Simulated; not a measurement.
In a layered crystal C₃₃ measures how stiffly the sheets hold together, C₄₄ how easily they slide, and C₁₁/C₃₃ how unlike sound travels along and across them.

hexagonal BN serves as the reference. Hexagonal and trigonal crystals, c along the stacking.

Where the numbers come from: C₁₁, C₃₃, C₄₄: r²SCAN with a dispersion term, elastic tensor; density: r²SCAN, relaxed cell. The D4 dispersion term is added in values of the rows MoS2, Bi2Se3, SnSe2, PtS2, WSe2, hexagonal BN.

Runs started from generated or typed cells of the structure named: MoS2; Bi2Se3; SnSe2; PtS2; hexagonal BN. Spin–orbit coupling is left out unless named.

| crystal | C₁₁ (GPa) | C₃₃ (GPa) | C₄₄ (GPa) | density (g/cm³) |
|---|---|---|---|---|
| MoS2 (P6₃/mmc) | 230 | 44.1 | 14.0 | 4.88 |
| Bi2Se3 (R-3m) | 83.4 | 31.6 | 16.1 | 7.42 |
| SnSe2 (CdI2 type) | 110 | 24.7 | 8.02 | 5.76 |
| PtS2 (CdI2 type) | 206 | 21.9 | 20.8 | 7.58 |
| WSe2 (P6₃/mmc) | 200 | 43.2 | 14.3 | 9.09 |
| hexagonal BN, reference | 921 | 33.2 | 5.48 | 2.31 |

The figures follow from the printed values by these rules: anisotropy = C₁₁/C₃₃; longitudinal speed in the plane = √(C₁₁/ρ); longitudinal speed along c = √(C₃₃/ρ); transverse speed along c = √(C₄₄/ρ).

### Question
Compute anisotropy, in-plane speed, cross-plane speed and shear speed along c for SnSe2, showing the steps.

### Answer

anisotropy: 110/24.7 = 4.5; in-plane speed: √(110/5.76) = 4.4 km/s; cross-plane speed: √(24.7/5.76) = 2.1 km/s; shear speed along c: √(8.02/5.76) = 1.18 km/s.

### Question
Which order results for anisotropy (highest first)?

### Answer
The same steps for every row:

| crystal | C₁₁/C₃₃ | in-plane speed (km/s) | cross-plane speed (km/s) | shear speed along c (km/s) |
|---|---|---|---|---|
| MoS2 (P6₃/mmc) | 5.2 | 6.9 | 3.0 | 1.69 |
| Bi2Se3 (R-3m) | 2.6 | 3.4 | 2.1 | 1.47 |
| SnSe2 (CdI2 type) | 4.5 | 4.4 | 2.1 | 1.18 |
| PtS2 (CdI2 type) | 9.4 | 5.2 | 1.7 | 1.66 |
| WSe2 (P6₃/mmc) | 4.6 | 4.7 | 2.2 | 1.25 |
| hexagonal BN, reference | 28 | 20.0 | 3.8 | 1.54 |

By anisotropy (highest first): hexagonal BN (28 ± 3.4), PtS2 (9.4 ± 1.2), MoS2 (5.2 ± 0.64) ≈ WSe2 (4.6 ± 0.56) ≈ SnSe2 (4.5 ± 0.55), Bi2Se3 (2.6 ± 0.32). The ± follows from allowances picked for this note (C₁₁ 5 %, C₃₃ 5 %, 10 % for the model), carried to first order and added in quadrature; ≈ joins neighbours closer than their two ± added in quadrature.

### Question
How does C₄₄ vary with C₃₃ across these crystals?

### Answer
The usual expectation is that C₄₄ rises with C₃₃ (both come from the same contacts between layers). These rows show no clear trend either way (rank correlation −0.37 over 6 rows); without PtS2 it is 0.10.

C₃₃ and C₄₄ depend strongly on the dispersion correction. Where several phases of a formula are at hand, those over 0.1 eV/atom above the lowest were not drawn (by r²SCAN where it compared them, else by the largest value; a layered or molecular lowest phase counts only with a dispersion term); other phases could lie lower still. The rows are a sample and no shortlist: familiar crystals first, some related and some not, whatever their agreement with measurement; tables with many equal figures were not kept. Limits of the draw: C₄₄ over 0.3 GPa; no unfamiliar magnets, and cubic perovskites only if shown or known to be stable. As a rule kept out of such tables: 4f compounds, open-shell compounds run without a Hubbard term, cells found unstable in the tests at hand, cells close to a higher symmetry, and runs set to a pressure or over 12 % in volume from the crystal's fullest run.
